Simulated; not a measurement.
## PaCoGe (BaPtSb-type structure)

Computed with an electronic-structure code (plane waves, PAW, 420 eV cutoff): LDA, scalar-relativistic, collinear spin, 10×10×10 k-mesh, Gaussian smearing of 0.05 eV; PAW files: the program's generated set soft_2.

```yaml
crystal:
  lattice:
    - [4.12860, 0.00000, 0.00000]
    - [-2.06430, 3.57547, 0.00000]
    - [0.00000, 0.00000, 3.40590]
  atoms:
    - { symbol: Pa, position: [0.00000, 0.00000, 0.00000] }
    - { symbol: Co, position: [0.66667, 0.33333, 0.50000] }
    - { symbol: Ge, position: [0.33333, 0.66667, 0.50000] }
```

The cell came from substitution into a structure type; whether the compound takes it is for experiment to say.

Magnetic state: non-magnetic, site spin moments none.

Cell and atoms are those of this level's equilibrium.

Path: Γ–M–K–Γ–A–L–H–A | L–M | H–K, with Γ = (0.000, 0.000, 0.000), M = (0.500, 0.000, 0.000), K = (0.333, 0.333, 0.000), A = (0.000, 0.000, 0.500), L = (0.500, 0.000, 0.500), H = (0.333, 0.333, 0.500) in reciprocal vectors of the calculation's cell.

Q: Is it a metal or an insulator, and if it has a gap, where are the band edges on this path?

A: A metal: bands cross the Fermi level.

Levels between -6 and 3 eV from the Fermi level at the path's named points (both spins alike):
| point | below E_F (eV) | above E_F (eV) |
| --- | --- | --- |
| Γ | -3.54 -3.54 -3.21 -1.62 -1.62 -1.08 -0.72 -0.72 | 0.38 1.01 1.01 1.13 1.47 1.47 1.49 |
| M | -5.09 -2.79 -2.41 -1.92 -1.91 -1.64 -0.71 | 0.17 0.61 0.96 1.01 1.20 1.29 1.38 1.84 2.61 |
| K | -4.41 -3.39 -2.44 -2.30 -2.13 -1.23 -1.17 | 0.47 0.50 0.82 0.95 1.11 1.29 1.81 2.40 2.67 2.97 |
| A | -5.08 -3.87 -3.87 -2.28 -2.28 -0.83 -0.35 -0.35 | 0.13 1.05 1.53 1.65 1.65 1.67 1.67 2.77 2.77 |
| L | -3.81 -3.57 -3.23 -1.85 -1.54 -1.11 -0.82 -0.62 | 0.13 0.81 1.08 1.13 1.44 1.64 1.66 2.13 |
| H | -5.39 -2.75 -2.13 -1.77 -1.63 -0.94 -0.66 -0.12 | 0.00 0.61 0.98 1.02 1.45 1.48 1.64 1.81 |

Scalar-relativistic only: spin–orbit splittings of the heavy atoms' levels are missing. The starting moments died out; a magnetic state reached from other starts isn't excluded.

The run behind this (3 atoms in its input, 2 SCF iterations) needed 44 s on 4 threads (processor not recorded). The program was a development build.
